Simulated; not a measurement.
A starting guess for AlZnNO:

```yaml
crystal:
  lattice:
    - [3.31073, 0.00000, 0.00000]
    - [-1.65537, 2.86718, 0.00000]
    - [0.00000, 0.00000, 5.38290]
  atoms:
    - { symbol: Al, position: [0.33333, 0.66667, 0.50716] }
    - { symbol: Zn, position: [0.66667, 0.33333, 0.99731] }
    - { symbol: O, position: [0.33333, 0.66667, 0.10860] }
    - { symbol: N, position: [0.66667, 0.33333, 0.63692] }
```

**Question.** What pressure and largest force component does r²SCAN (plane waves, PAW) find here?

**Answer.** -18.0 GPa and 3.46 eV/Å.

**Question.** Cell and atoms are relaxed under the start's symmetry. What changes?

**Answer.** The volume shrinks by 14.2 % and the energy changes by -303 meV/atom; space group P3m1. Structure at the end of this first relaxation, on a coarse k-mesh:
```yaml
crystal:
  lattice:
    - [3.13506, 0.00000, 0.00000]
    - [-1.56753, 2.71504, 0.00000]
    - [0.00000, 0.00000, 5.15068]
  atoms:
    - { symbol: Al, position: [0.33333, 0.66667, 0.50422] }
    - { symbol: Zn, position: [0.66667, 0.33333, 0.98770] }
    - { symbol: O, position: [0.33333, 0.66667, 0.15216] }
    - { symbol: N, position: [0.66667, 0.33333, 0.60592] }
```

The start of the workflow was typed in or built on a structure type; neither database checked (COD, Materials Project) lists it. Its standing as an ambient phase is unchecked. The cell was relaxed with r²SCAN under the symmetry of its start; its stability against distortions is not shown here.

Potentials: the earlier of the program's two PAW sets. The files were generated under PBE; for other functionals the program regenerates the frozen cores, and for LDA and PBEsol the local potential too.
